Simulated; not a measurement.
Mg4Te3S in space group Pmm2 (No. 25; Pearson symbol oP8) at seven volumes, PBEsol in a plane-wave PAW code, shape and atoms relaxed at each. One row is withheld.

| V (Å³/atom) | P (GPa) | gap on the k-mesh (eV) |
|---|---|---|
| 27.522 | 4.46 | 1.82 |
| 28.430 | 2.79 | 1.81 |
| 29.337 | 1.29 | 1.79 |
| 30.244 | 0.00 | 1.76 |
| 31.152 | ? | ? |
| 32.059 | -2.06 | 1.67 |
| 32.966 | -2.88 | 1.61 |

Question: Fit the shown pressures and predict the withheld one.

Answer: P = (3/2)B₀(x^(7/2) − x^(5/2))[1 + (3/4)(B′ − 4)(x − 1)] with x = (V₀/V)^(2/3). Least squares on the six rows gives V₀ = 30.255 Å³/atom, B₀ = 39.6 GPa, B′ = 3.76. At V = 31.152, x = 0.9807 and P = -1.10 GPa. The run itself gave -1.11 GPa.

Question: Do the same for the gap.

Answer: A parabola in y = ln(V/V₀) gives E_g = 1.76 + (-1.2)y + (-6)y² eV; at y = 0.0292 that is 1.72 eV. The run gave 1.72 eV.

The workflow started from a Materials Project entry (that database holds measured and hypothetical structures alike); the Crystallography Open Database copy checked does not list it. Whether it is the stable phase at ambient conditions was not checked. The PBEsol relaxation kept the symmetry of its start; of distortions, only those at the zone centre were tested. Spin–orbit coupling is left out wherever it is not named.

Potentials: the later of the program's two PAW sets.
